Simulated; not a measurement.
SnO2 with Ti replacing Sn: gradients before and after relaxing the atoms

Start: a supercell of SnO2 (rutile type, P4_2/mnm) built from a refined structure from the COD, with all atoms left at the host's positions.

```cif
data_TiSn11O24
_symmetry_space_group_name_H-M 'Pmmm'
_symmetry_Int_Tables_number 47
_cell_length_a 6.7005
_cell_length_b 6.7005
_cell_length_c 9.5595
_cell_angle_alpha 90.000
_cell_angle_beta 90.000
_cell_angle_gamma 90.000
loop_
_atom_site_label
_atom_site_type_symbol
_atom_site_symmetry_multiplicity
_atom_site_Wyckoff_symbol
_atom_site_fract_x
_atom_site_fract_y
_atom_site_fract_z
Ti Ti 1 a 0.0000 0.0000 0.0000
Sn2 Sn 2 q 0.0000 0.0000 0.3333
Sn4 Sn 1 f 0.5000 0.5000 0.0000
Sn5 Sn 2 t 0.5000 0.5000 0.3333
Sn7 Sn 2 s 0.5000 0.0000 0.1667
Sn8 Sn 1 d 0.5000 0.0000 0.5000
Sn10 Sn 2 r 0.0000 0.5000 0.1667
Sn11 Sn 1 g 0.0000 0.5000 0.5000
O13 O 2 i 0.3071 0.0000 0.0000
O14 O 4 w 0.3071 0.0000 0.3333
O16 O 2 k 0.8071 0.5000 0.0000
O17 O 4 x 0.8071 0.5000 0.3333
O19 O 4 v 0.5000 0.3071 0.1667
O20 O 2 p 0.5000 0.3071 0.5000
O22 O 4 u 0.0000 0.8071 0.1667
O23 O 2 n 0.0000 0.8071 0.5000
```

One atom of each set is listed.

Method: Kohn–Sham DFT, PBE, plane waves and PAW, scalar-relativistic, 420 eV cutoff, Γ-centred 3×3×2 k-points, Fermi–Dirac smearing 0.01 eV.

The largest force at the start is 1.8 eV/Å. Relaxing the ions at fixed cell moves them by 0.088 Å at most (atom 24, O) and 0.036 Å rms.

```tsv
site	moved (Å)	first shell before	first shell after	V_zz before (10²¹ V/m²)	η before
Ti	0.000	6 O at 2.05–2.06 Å	6 O at 1.97–2.00 Å	3.40	0.39
Sn2	0.031	6 O at 2.05–2.06 Å	6 O at 2.05–2.08 Å	-4.85	0.85
Sn4	0.000	6 O at 2.05–2.06 Å	6 O at 2.04–2.06 Å	-5.52	0.96
Sn5	0.004	6 O at 2.05–2.06 Å	6 O at 2.05–2.06 Å	-5.59	0.91
Sn7	0.025	6 O at 2.05–2.06 Å	6 O at 2.05–2.07 Å	-5.94	0.85
Sn8	0.000	6 O at 2.05–2.06 Å	6 O at 2.05–2.07 Å	-5.55	0.94
Sn10	0.015	6 O at 2.05–2.06 Å	6 O at 2.05–2.08 Å	-5.68	0.88
Sn11	0.000	6 O at 2.05–2.06 Å	6 O at 2.05–2.06 Å	-5.63	0.90
O13	0.063	2 Sn at 2.05 Å, 1 Ti at 2.06 Å	1 Ti at 2.00 Å, 2 Sn at 2.07 Å	-8.03	0.30
O22	0.088	2 Sn at 2.05–2.06 Å, 1 Ti at 2.05 Å	1 Ti at 1.97 Å, 2 Sn at 2.08 Å	-7.62	0.57
```

(1) What are V_zz and η after the relaxation?

Results:

(1) 

```
site  V_zz after  η after  change of V_zz
  Ti       -2.52     0.93               –
 Sn2        6.68     0.05               –
 Sn4        5.89     0.35               –
 Sn5        5.63     0.58               –
 Sn7        5.32     0.34               –
 Sn8        6.10     0.32               –
Sn10       -5.43     0.65           +0.25
Sn11        6.40     0.30               –
 O13       -8.44     0.17           -0.41
 O22       -7.54     0.58           +0.08
```

The largest change of V_zz along a kept axis is on O13, from -8.03 to -8.44. The whole tensor moves most on Sn2, by 3.54 along its most changed direction. In per cent, |V_zz| changes by -4 on Sn, -1 to +5 on O (all sites that start above 0.5, bar those whose gradient vanishes or changes sign or whose main axis turns by over 40°). Where |V_zz| stays above 0.1 and the axes keep their order, η moves most on Sn10, from 0.88 to 0.65. On Sn7, Sn11, Sn5, Sn8, Sn4, Sn2, Ti the largest principal value lies along another axis in the second run, so the two V_zz can't be compared directly. The table leaves out 6 of the 16 sites, with |V_zz| up to 11.07; their tensors move by 0.56 at most along any direction. The statements above cover all sites.

The defect repeats with the cell of 36 atoms, so it feels its images: sites between two images don't show the values beside a lone defect, and zeros or small values of η there can come from the images' arrangement. O and Sn carry a gradient in the pure host already, so the values there aren't the defect's effect alone. Without spin–orbit coupling (the program notes it for Sn) the gradients can shift by some per cent, and by up to a factor of two, as the program warns.
Before: The cell keeps the host's lattice, where the PBE pressure is 9 GPa. The neighbours have not yet relaxed around the defect (largest force 1.8 eV/Å), so a real crystal will differ.
After: The relaxation keeps the site symmetry mmm of the start, so the impurity can't leave its site; a start off the site could end lower. The cell keeps the host's lattice, where the PBE pressure is 8 GPa.

Time and hardware: of two timed runs behind this (inputs of 36 atoms), the shorter took 93 s of wall time and the longer 4 min, on one thread of Arm Neoverse V1. Launch command: `dft run input.yaml --threads 1 --pin off --max-ram 3072MiB --backend cpu --events-out ev --progress --plain --runs-dir out`. The machines were shared, so the times are rough. The program was a development build.
